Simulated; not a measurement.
**Profile along the Cu–N line in LiCa2CuN2 (space group P4_2/mnm)**

LiCa$_{2}$CuN$_{2}$ (space group P4_2/mnm)

```cif
data_Ca4Cu2Li2N4
_chemical_formula_sum 'Li2 Ca4 Cu2 N4'
_space_group_name_H-M_alt 'P42/mnm'
_space_group_IT_number 136
_space_group_name_Hall '-P 4n 2n'
_cell_length_a 5.17069
_cell_length_b 5.17069
_cell_length_c 6.44417
_cell_angle_alpha 90.000
_cell_angle_beta 90.000
_cell_angle_gamma 90.000
loop_
_atom_site_label
_atom_site_type_symbol
_atom_site_symmetry_multiplicity
_atom_site_Wyckoff_symbol
_atom_site_fract_x
_atom_site_fract_y
_atom_site_fract_z
_atom_site_occupancy
Li1 Li 2 a 0.00000 0.00000 0.00000 1
Ca1 Ca 4 d 0.00000 0.50000 0.25000 1
Cu1 Cu 2 b 0.00000 0.00000 0.50000 1
N1 N 4 f 0.25193 0.25193 0.00000 1
```

Fields along a shortest Cu–N line of a (001) plane (1.81 Å), from Cu to N, interpolated on the slice's grid (step about 0.2 Å). Computed with LDA (plane waves to 420 eV, PAW, scalar-relativistic). k mesh 5×5×4. Inside the PAW spheres the values are not all-electron values, and peaks at nuclei hang on which shells count as valence. LiCa2CuN2 is run without spin polarisation. LiCa2CuN2 was relaxed with its symmetry unable to fall. This structure of LiCa2CuN2 comes from the Materials Project and wasn't matched to a measured cell, so whether it has been observed is unchecked.

| distance from Cu (Å) | valence electron density (e/Å³) | electron localisation function |
|---|---|---|
| 0.00 | 69.81 | x |
| 0.18 | 50.43 | x |
| 0.36 | 20.25 | x |
| 0.54 | 5.69 | 0.26 |
| 0.72 | 1.71 | 0.17 |
| 0.91 | 0.99 | 0.34 |
| 1.09 | 1.24 | 0.72 |
| 1.27 | 2.02 | 0.77 |
| 1.45 | 3.04 | x |
| 1.63 | 3.46 | x |
| 1.81 | 3.51 | x |

x: too close to a nucleus for the ELF to mean much.

Density on the Cu–N line (1.81 Å) at its midpoint: 0.99 e/Å³. ELF at that point: 0.34. ELF maximum in the middle third of the Cu–N line: 0.78, 1.2 Å from Cu.
